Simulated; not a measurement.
NbGe2N4:
```xyz
7
Lattice="3.0811 0.0000 0.0000 -1.5405 2.6683 0.0000 0.0000 0.0000 41.0000" Properties=species:S:1:pos:R:3 pbc="T T F"
N      0.0000     1.7788    16.8053
Ge     1.5405     0.8894    17.4038
N      1.5405     0.8894    19.2837
Nb     0.0000     0.0000    20.5000
N      1.5405     0.8894    21.7163
Ge     1.5405     0.8894    23.5962
N      0.0000     1.7788    24.1947
```
The run is spin-polarised; directions of the spins, atom by atom: 0 0 0 ↑ 0 0 0.
Free-standing layer in the xy plane with vacuum along z and no interaction between images.

Relaxed with PBE. Special points in fractions of this cell's reciprocal vectors: Γ (0.000, 0.000, 0.000); M (0.500, 0.000, 0.000); K (0.333, 0.333, 0.000).

### Question
List the band energies nearest the Fermi level at these points for the unnamed program at the PBE level (PAW).

### Answer
In eV from the Fermi level; about four levels below and three above (degenerate sets whole), none deeper than 8.9 eV; points with the same levels are listed once.

```json
[
 {"k": "Γ ↑", "below": "-2.83 -2.83 -2.24 -2.24 -1.62", "above": "0.31 1.79 2.05"},
 {"k": "M ↑", "below": "-2.49 -1.87 -1.64 -0.47", "above": "2.47 2.88 3.46"},
 {"k": "K ↑", "below": "-3.81 -2.36 -2.27 -2.02", "above": "0.05 1.75 3.99"},
 {"k": "Γ ↓", "below": "-2.80 -2.80 -2.18 -2.18 -1.59", "above": "0.60 1.80 2.35"},
 {"k": "M ↓", "below": "-3.48 -2.40 -1.82 -1.61", "above": "0.07 2.52 2.96"},
 {"k": "K ↓", "below": "-3.76 -2.30 -2.24 -1.92", "above": "0.58 2.36 4.20"}
]
```

Space group P-6m2 (MA2Z4 (prismatic core, outer Z over the empty site)-type). The layer was typed in or built on a layer type; whether it exists free-standing was not checked. The cell was relaxed with PBE under the symmetry of its start; its stability against distortions is not shown here. Spin order of the final state: ferromagnetic, the only order run, not a proven ground state. The cell computed holds one magnetic atom, so no antiferromagnetic order was within reach. No Hubbard U is applied. Spin–orbit coupling is left out wherever it is not named.

Potentials: the later of the program's two PAW sets.
